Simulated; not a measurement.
## From formation energies to a reaction energy: Be2CdS

Method: DFT PBE, scalar-relativistic, plane waves, PAW. Settings: cutoff 420 eV, Γ-centred meshes spaced at most about 0.3 Å⁻¹, and about 0.25 Å⁻¹ or finer for metals (2π included), Gaussian smearing. No spin polarisation.

Formation energies are uncorrected and refer to the elements' standard structures at the same level.

Temperature and zero-point effects are left out. The reference form of S is held partly by dispersion forces, which this level lacks.

A trial structure of Be2CdS (reached from: Mn2SbAs type (P-6m2); relaxed: space group P-6m2 (No. 187), a = 3.158 Å, c = 6.704 Å) has a formation energy of 0.057 eV/atom. At its composition the lowest mixture among the elements and 4 reference phases computed alike (others may be missing) consists of these:

```json
{"phase": "Be (solid)", "source": "element", "ΔE_f (eV/atom)": "0.000"}
{"phase": "Cd (solid)", "source": "element", "ΔE_f (eV/atom)": "-0.006"}
{"phase": "BeS (F-43m)", "source": "COD", "ΔE_f (eV/atom)": "-1.070"}
```

The lowest database cell of Cd (-0.006) lies slightly below the reference, hence the non-zero entry.

Question: Write the balanced decomposition and find its energy per atom, per formula unit and per mole of formula units.

Answer: Balancing Be, Cd and S gives Be2CdS → Be + Cd + BeS. The left side holds 4 atoms, and the products take 1/4 (Be), 1/4 (Cd) and 2/4 (BeS) of them. The mixture therefore lies at 1/4 × (0.000) + 1/4 × (-0.006) + 2/4 × (-1.070) = -0.537 eV/atom. The reaction energy is -0.537 − (0.057) = -0.594 eV/atom. Times 4 atoms that is -2.376 eV per Be2CdS, and times 96.485 it is -229 kJ per mole of Be2CdS. Decomposition is downhill, so the trial structure is unstable against this mixture.
